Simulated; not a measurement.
BP:
```
BP
1.0
    6.21054     0.00000     0.00000
    0.00000     3.19282     0.00000
    0.00000     0.00000     5.32554
B P
4 4
Direct
  0.16200   0.25000   0.39839
  0.33800   0.75000   0.89839
  0.83800   0.75000   0.60161
  0.66200   0.25000   0.10161
  0.83857   0.25000   0.39305
  0.66143   0.75000   0.89305
  0.16143   0.75000   0.60695
  0.33857   0.25000   0.10695
```

Cartesian axes are those of the cell as given.

**Question.** Give the high-frequency dielectric tensor and the Born effective charge tensors of the independent atoms from DFPT, plane-wave PAW LDA.

**Answer.** 
ε∞:
```
8.90  0.00  0.00
0.00  8.84  0.00
0.00  0.00  7.98
```
Z* of atom 1 (B), rows: field, columns: displacement, in e:
```
-0.40   0.00  -0.43
 0.00  -0.59   0.00
-0.18   0.00  -0.48
```
Z* of atom 5 (P), rows: field, columns: displacement, in e:
```
0.40  0.00  0.65
0.00  0.59  0.00
0.45  0.00  0.48
```

Space group Pnma. The start of the workflow was typed in or built on a structure type; neither database checked (COD, Materials Project) lists it. It is not the phase usual at ambient conditions (space group No. 216). Symmetry was held in the LDA relaxation; phonons on a q-mesh show no instability. The volume moved by 22 % from the start of the relaxation.

Potentials: the earlier of the program's two PAW sets. The files were generated under PBE; for other functionals the program regenerates the frozen cores, and for LDA and PBEsol the local potential too.
